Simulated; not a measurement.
AlAs (zinc blende), relaxed with r²SCAN (plane waves, PAW): a = 5.6764 Å, b = 5.6764 Å, c = 5.6764 Å, α = 90.00°, β = 90.00°, γ = 90.00°.

* **gap (eV)**: 1.81
* **B₀ by P(V) fit (GPa)**: 75.8
* **K_Hill (GPa)**: 76.0
* **G_Hill (GPa)**: 45.1
* **ε∞**: 8.21
* **electron conductivity mass (mₑ)**: 0.31
* **Θ_D (K)**: 407

Task: The same phase is relaxed and computed with PBEsol in the same code. What are the cell and these values now?

Result: a = 5.6746 Å, b = 5.6746 Å, c = 5.6746 Å, α = 90.00°, β = 90.00°, γ = 90.00°.

- gap (eV): 1.34
- B₀ by P(V) fit (GPa): 72.1
- K_Hill (GPa): 72.2
- G_Hill (GPa): 39.6
- ε∞: 9.51
- electron conductivity mass (mₑ): 0.31
- Θ_D (K): 382

All cells were relaxed under the symmetry of their starts (and spin orders); stability against distortions was not tested throughout. Spin–orbit coupling is left out wherever it is not named.

Potentials: the earlier of the program's two PAW sets. The files were generated under PBE; for other functionals the program regenerates the frozen cores, and for LDA and PBEsol the local potential too.

The program is a plane-wave DFT code.
